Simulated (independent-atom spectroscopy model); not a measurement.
# X-ray fluorescence of ScBe₅

Material: ScBe₅, density 2.375 g/cm³ (from a DFT-relaxed cell). Simulated primary fluorescence of a thick homogeneous sample (Sherman equation, xraylib cascade cross sections); no secondary enhancement or detector response. Only a fixed set of main lines is modelled (Kα, Kβ; from Sc Lℓ, Lη, Lα, Lβ1-4,6,15, Lγ1-3; from Gd Mα and Mβ, which are rough), and Siegbahn partners within 80 eV are merged at their weighted mean. Lines under 1 keV or 0.3 % are left out.

Conditions: 17.479 keV photons, incidence 30°, take-off 60° from the surface.

```tsv
energy (keV)	assignment	relative intensity	depth (μm)
4.089	Sc Kα1,2	100.0	43
4.460	Sc Kβ1,3	15.4	52
```

The depth is the 1/e sampling depth of each line in this geometry.

No peak is listed for Be: its lines are not excited, lie outside the range or fall under the cut.
